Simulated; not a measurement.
S (P2/c), relaxed with r²SCAN (plane waves, PAW): a = 8.392 Å, b = 13.432 Å, c = 9.537 Å, α = γ = 90.00°, β = 122.30°.

- gap (eV): 2.60

Question: The same phase is relaxed and computed with r²SCAN+D4 in the same code. What are the cell and these values now?

Answer: a = 8.1933 Å, b = 13.1604 Å, c = 9.1548 Å, α = γ = 90.00°, β = 122.39°.

gap (eV): 2.40

Not the usual ambient phase: S, P2/c (Pearson symbol mP32). Weakly bound layers, chains or molecules computed without a dispersion correction, so cells and soft constants are ill determined: S, P2/c (Pearson symbol mP32) with r²SCAN. All cells were relaxed under the symmetry of their starts (and spin orders); stability against distortions was not tested throughout.

Potentials: the earlier of the program's two PAW sets. The files were generated under PBE; for other functionals the program regenerates the frozen cores, and for LDA and PBEsol the local potential too.

The program is a plane-wave DFT code.
